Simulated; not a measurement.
GaSe (beta-GaS type, space group P6_3/mmc)

```yaml
crystal:
  lattice:
    - [3.75376, 0.00000, 0.00000]
    - [-1.87688, 3.25085, 0.00000]
    - [0.00000, 0.00000, 16.11711]
  atoms:
    - { symbol: Ga, position: [0.33333, 0.66667, 0.17457] }
    - { symbol: Ga, position: [0.66667, 0.33333, 0.67457] }
    - { symbol: Ga, position: [0.66667, 0.33333, 0.82543] }
    - { symbol: Ga, position: [0.33333, 0.66667, 0.32543] }
    - { symbol: Se, position: [0.33333, 0.66667, 0.60271] }
    - { symbol: Se, position: [0.66667, 0.33333, 0.10271] }
    - { symbol: Se, position: [0.66667, 0.33333, 0.39729] }
    - { symbol: Se, position: [0.33333, 0.66667, 0.89729] }
```

This relaxed cell (volume V₀) is scaled evenly in all directions, its shape held. The atoms relax within the cell's symmetry.

Method: r2SCAN+rVV10 (plane waves to 500 eV, PAW, scalar-relativistic). k mesh 11×11×3 (Γ-centred), Fermi-Dirac smearing 0.05 eV. The energy includes the smearing's −TS. Stress and pressure are positive under compression. GaSe was relaxed with its symmetry unable to fall. The zero of ΔE is the relaxed starting cell.

### Question
Give the computed ΔE (meV/atom) and P (GPa) at V/V₀ = 0.925, 0.950, 0.975, 1.025, 1.050.

### Answer
```json
[
 {"V/V₀": "0.925", "ΔE (meV/atom)": "18.8", "P (GPa)": "3.57"},
 {"V/V₀": "0.950", "ΔE (meV/atom)": "7.9", "P (GPa)": "2.19"},
 {"V/V₀": "0.975", "ΔE (meV/atom)": "1.9", "P (GPa)": "1.01"},
 {"V/V₀": "1.025", "ΔE (meV/atom)": "1.7", "P (GPa)": "-0.86"},
 {"V/V₀": "1.050", "ΔE (meV/atom)": "6.5", "P (GPa)": "-1.60"}
]
```

(Under strain, the slope of the energy per volume gives the stress and its curvature an elastic modulus.)
